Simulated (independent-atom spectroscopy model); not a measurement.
# X-ray reflectivity of NbN / SiC / Nb / Sc / InP

Simulated: specular X-ray reflectivity by Parratt recursion with Névot-Croce roughness and Henke factors; no beam divergence or background; θ is the grazing angle of incidence, not 2θ. Photon energy 8047.8 eV; layers from the top.

```csv
layer,density (g/cm³),thickness (nm),roughness of its top (nm)
NbN,7.22,32.7,0.27
SiC,2.86,5.22,0.63
Nb,7.46,12.2,0.69
Sc,2.8,7.42,0.25
InP,4.81,substrate,0.2
```

(θ (°), log₁₀ R): (0.070, -0.01), (0.090, -0.01), (0.110, -0.01), (0.130, -0.02), (0.150, -0.02), (0.170, -0.02), (0.190, -0.03), (0.210, -0.03), (0.230, -0.04), (0.250, -0.04), (0.270, -0.05), (0.290, -0.06), (0.310, -0.07), (0.330, -0.09), (0.350, -0.14), (0.370, -0.22), (0.390, -0.78), (0.410, -0.59), (0.430, -0.59), (0.450, -1.86), (0.470, -1.19), (0.490, -1.09), (0.510, -1.22), (0.530, -1.49), (0.550, -2.91), (0.570, -1.60), (0.590, -1.28), (0.610, -1.44), (0.630, -2.23), (0.650, -2.62), (0.670, -1.79), (0.690, -1.72), (0.710, -2.07), (0.730, -2.70), (0.750, -2.36), (0.770, -2.34), (0.790, -2.74), (0.810, -2.41), (0.830, -2.16), (0.850, -2.41), (0.870, -3.52), (0.890, -2.62), (0.910, -2.35), (0.930, -2.71), (0.950, -3.60), (0.970, -2.56), (0.990, -2.37), (1.010, -2.73), (1.030, -5.40), (1.050, -2.90), (1.070, -2.59), (1.090, -2.74), (1.110, -3.19), (1.130, -3.42), (1.150, -3.37), (1.170, -3.43), (1.190, -3.26), (1.210, -3.03), (1.230, -2.98), (1.250, -3.19)

The reflectivity stays below one half from 0.39° on. Away from its ends the grid shows 11 minima deeper than 0.02 in log₁₀ R, and log₁₀ R is -3.2 at 1.25°. Above the critical angle this step would barely resolve the fastest fringes.
